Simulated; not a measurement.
## Stress against strain in Si2Mo

```xyz
3
Lattice="-1.6000 1.6000 3.9305 1.6000 -1.6000 3.9305 1.6000 1.6000 -3.9305" Properties=species:S:1:pos:R:3 pbc="T T T"
Si    0.0000    0.0000    2.6177
Si    0.0000    0.0000    5.2433
Mo    0.0000    0.0000    0.0000
```

Atoms are numbered in the order listed.

The geometry is COD entry 1010282, unchecked; take it as a test cell. It is an old determination, and later ones may differ.

These are results of an electronic-structure code, DFT, PBEsol, all-electron LAPW, scalar-relativistic, not measurements.

Settings: a Γ-centred 12×12×16 k mesh, Fermi–Dirac smearing of 0.03 eV, basis error target 1 meV/atom, no spin polarisation; this mesh doesn't keep the crystal's whole symmetry, which leaves small spurious terms.

The strain is applied along the Cartesian axes of the cell as listed (the other components stay zero). Fractional coordinates are held (clamped ions).

σ is the change of stress from the unstrained cell, whose pressure is -2.71 GPa (positive in compression); in σ tension is positive, so slopes are stress–strain coefficients at that pressure. In a metal the k mesh adds noise.

Only quantities that a quadratic follows smoothly over the whole series are listed; rougher ones are left out.

| εzz | σzz (GPa) | σxx (GPa) |
| --- | --- | --- |
| -0.0300 | -17.33 | -2.96 |
| -0.0100 | -5.29 | -0.93 |
| 0.0000 | 0.00 | 0.00 |
| 0.0100 | 4.85 | 0.89 |
| 0.0200 | 9.28 | 1.73 |
| 0.0300 | 13.33 | 2.52 |

Q: Fit the series and read off the stiffness at zero strain.

A: Least-squares fits y = p0 + p1 x + p2 x² to the rows give σzz (GPa): p1 = 510, p2 = -2200; σxx (GPa): p1 = 91.3, p2 = -250. So C33 = 510 GPa and C13 = 91 GPa, for these axes.

Q: One run, at εzz = -0.0200, is withheld. Predict its row.

A: The fits give -11.10, -1.92; the run gave -11.06, -1.92.

Time and hardware: 7 timed runs behind this (inputs of 3 atoms) needed 1.8 to 2.6 min of wall time each (median 2 min), on one thread of Arm Neoverse V2 or Intel Xeon 6975P-C (Granite Rapids). Launch command: `dft run input.yaml --threads 1 --pin off --max-ram 6144MiB --backend cpu --events-out ev --progress --plain --runs-dir out`. The hosts were shared with other jobs. The program was a development build.
